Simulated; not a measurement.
Each is relaxed and computed with PBEsol (plane waves, PAW). Which is the only metal?
A. Na2PdC2, P-3m1 (Na on 2d, Pd on 1a, C on 2c)
B. Mo2C, P-3m1 (Mo on 2d, C on 1b)
C. SrMoO4, I4_1/a (Sr on 4a, Mo on 4b, O on 16f)
D. Cs2NaMoF6, Fm-3m (Cs on 8c, Na on 4b, Mo on 4a, F on 24e)

B, Mo2C, P-3m1 (Mo on 2d, C on 1b). Mo2C: metal; Na2PdC2: gap 0.72 eV (indirect); SrMoO4: gap 3.72 eV (direct); Cs2NaMoF6: gap 1.90 eV (indirect). Spin orders computed, not proven ground states: Cs2NaMoF6, Fm-3m (Cs on 8c, Na on 4b, Mo on 4a, F on 24e) ferromagnetic. Standing as an ambient phase not checked: Mo2C, P-3m1 (Mo on 2d, C on 1b); Na2PdC2, P-3m1 (Na on 2d, Pd on 1a, C on 2c); SrMoO4, I4_1/a (Sr on 4a, Mo on 4b, O on 16f); Cs2NaMoF6, Fm-3m (Cs on 8c, Na on 4b, Mo on 4a, F on 24e). All cells were relaxed under the symmetry of their starts (and spin orders); stability against distortions was not tested throughout. Rows with no word on spin ran without spin polarisation. No Hubbard U is applied. Spin–orbit coupling is left out wherever it is not named.

Potentials: the later of the program's two PAW sets.
